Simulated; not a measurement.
Relaxed Mg₂Sn (antifluorite type, space group Fm-3m):

```
CELL_PARAMETERS angstrom
      0.00000     6.81611     6.81611
      3.40806     0.00000     3.40806
      3.40806     3.40806     0.00000
ATOMIC_POSITIONS crystal
  Sn 0.00000 0.00000 0.00000
  Sn 0.50000 0.00000 0.00000
  Mg 0.12500 0.25000 0.25000
  Mg 0.62500 0.25000 0.25000
  Mg 0.37500 0.75000 0.75000
  Mg 0.87500 0.75000 0.75000
```

The atoms are displaced by Q × the pattern below (from a DFPT mode at L = (0.5, 0.0, 0.0), largest move 1; Q in Å), at fixed cell. (q is in reciprocal vectors of the primitive cell; the cell shown is doubled to hold the pattern.)

```json
[
 {"atom": "Mg3", "x": "0.577", "y": "-0.577", "z": "-0.577"},
 {"atom": "Mg4", "x": "-0.577", "y": "0.577", "z": "0.577"},
 {"atom": "Mg5", "x": "0.577", "y": "-0.577", "z": "-0.577"},
 {"atom": "Mg6", "x": "-0.577", "y": "0.577", "z": "0.577"}
]
```

Atoms not listed stay in place.

Computed with PBE (plane waves to 420 eV, PAW, scalar-relativistic). k mesh 6×12×12 (Γ-centred), Fermi-Dirac smearing 0.05 eV. The energy includes the smearing's −TS. With partly filled bands, energies and forces of such displacements shift with the k mesh and the smearing. At this level the bands of Mg2Sn touch or barely overlap; measurements give the solid a gap. Mg2Sn was relaxed with its symmetry unable to fall. ΔE is measured from the undisplaced structure.

The scan covers Q from -0.280 to 0.280 Å in 13 points.

Problem. Which space group does the distorted structure have?

Solution. R-3m (No. 166), lowered from Fm-3m.

Problem. What is the energy change at Q = 0.280 Å?

Solution. 765 meV/cell.

Problem. What harmonic wavenumber does the curvature at Q = 0 give?

Solution. 244 cm⁻¹.

(A displaced cell: forces are minus the slopes of the energy, force constants its curvatures, and phonons follow from these.)
